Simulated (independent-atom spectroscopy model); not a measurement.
TiAsRu: electron backscattering and penetration

Material: TiAsRu, density 8.331 g/cm³ (from a DFT-relaxed cell). Monte Carlo simulation with 6000 electron tracks, free-atom Dirac elastic cross sections and the Joy-Luo stopping power; no straggling, secondaries or channelling.

Beam tilt 60° from the normal.

```tsv
beam (keV)	backscatter coefficient	mean exit energy / beam energy	depth holding 99 % of tracks (nm)	median deposition depth (nm)	radius holding 90 % of exits (nm)
2	0.51	0.73	28	6.3	18
7	0.52	0.78	180	47	110
30	0.53	0.80	2000	540	1200
```

Run: 1.2 s of CPU time on 1 thread of Intel(R) Xeon(R) Processor @ 2.60GHz (shared host), peak memory 0.87 GiB.
